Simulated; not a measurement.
## TiAl₅ and its competing phases

These are results of DFT PBE, scalar-relativistic, plane waves, PAW, not measurements. Settings: cutoff 420 eV, Γ-centred meshes spaced at most about 0.3 Å⁻¹, and about 0.25 Å⁻¹ or finer for metals (2π included), Gaussian smearing. Spin is collinear in cells that carry moments; the others ran without spin or lost their moments.

The zero of energy is the elements' standard structures at the same level; no fitted shifts are applied.

These are static total energies at zero pressure. Another magnetic order may lie lower.

The competitors are the elements and 7 reference phases of this chemical system (from databases or known types: Ti2Al, Ti3Al, Ti3Al5, Ti5Al11, TiAl, TiAl2, TiAl3), relaxed at the same level; other known phases may be missing.

The candidate was reached from: YZn5 type (P6/mmm).

```cif
data_structure
_symmetry_space_group_name_H-M 'P 1'
_symmetry_Int_Tables_number 1
_cell_length_a 5.1931
_cell_length_b 5.1931
_cell_length_c 4.4926
_cell_angle_alpha 90.000
_cell_angle_beta 90.000
_cell_angle_gamma 120.000
_cell_volume 104.93
loop_
_atom_site_label
_atom_site_type_symbol
_atom_site_fract_x
_atom_site_fract_y
_atom_site_fract_z
_atom_site_occupancy
Al1 Al 0.50000 0.00000 0.50000 1
Al2 Al 0.50000 0.50000 0.50000 1
Al3 Al 0.00000 0.50000 0.50000 1
Al4 Al 0.33333 0.66667 0.00000 1
Al5 Al 0.66667 0.33333 0.00000 1
Ti1 Ti 0.00000 0.00000 0.00000 1
```

Problem. Is it stable, and against what?

Solution. Not stable. Its formation energy is 0.134 eV/atom. The lowest competing mixture at this composition is this:

```csv
phase,space group,source,share of atoms,ΔE_f (eV/atom)
Al,-,element,0.3333,0.000
TiAl3,I4/mmm (No. 139),Materials Project,0.6667,-0.396
```

The mixture lies at -0.264 eV/atom, and the candidate lies 0.40 eV/atom above it. The candidate matches no cell in the subsets of the Crystallography Open Database and the Materials Project at hand. A phase this far over the hull is unlikely to be made. It has the CaCu5 type. It carries parallel moments up to 0.8 μB.
